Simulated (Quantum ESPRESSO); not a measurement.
```xyz
4
Lattice="1.8014 1.0401 7.6872 -1.8014 1.0401 7.6872 0.0000 -2.0801 7.6872" Properties=species:S:1:pos:R:3 pbc="T T T"
S      0.0000     0.0000     5.3819
S      0.0000     0.0000    17.6796
Ga     0.0000     0.0000    21.8394
Ga     0.0000     0.0000     1.2222
```

Cell and atoms were relaxed with PBE+D3(BJ) from Materials Project entry mp-9889, within its symmetry.

Task: What does norm-conserving PBEsol (Quantum ESPRESSO, 80 Ry, with spin-orbit coupling) give for the electronic structure near the Fermi level?

Result: The PBEsol gap is direct, 1.37 eV at Z. 

This is not the ordinary phase of the substance; no match was found in the copy of COD used, and its stability was not checked.
